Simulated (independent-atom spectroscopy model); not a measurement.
**Ion backscattering of SrAg**

Material: SrAg, density 5.131 g/cm³ (from a cell in the Crystallography Open Database). Simulated ion backscattering from a thin film (Rutherford cross sections with L'Ecuyer screening, mean atomic weights, no energy loss or resonances); ideal resolution, and atoms about as light as the ion give no peak.

Conditions: 1.5 MeV ⁴He ions, scattering angle 165°.

```
energy (keV)  assignment  relative intensity  kinematic factor  cross section (b/sr)
        1253          Sr                65.5            0.8355                  3.40
        1296          Ag               100.0            0.8642                  5.19
```

Question: How do the shares of the listed intensity compare with the atomic fractions?

Answer: Ag: 60.4 % of the intensity, 50.0 % of the atoms; Sr: 39.6 % of the intensity, 50.0 % of the atoms. The Rutherford cross section grows roughly as Z².
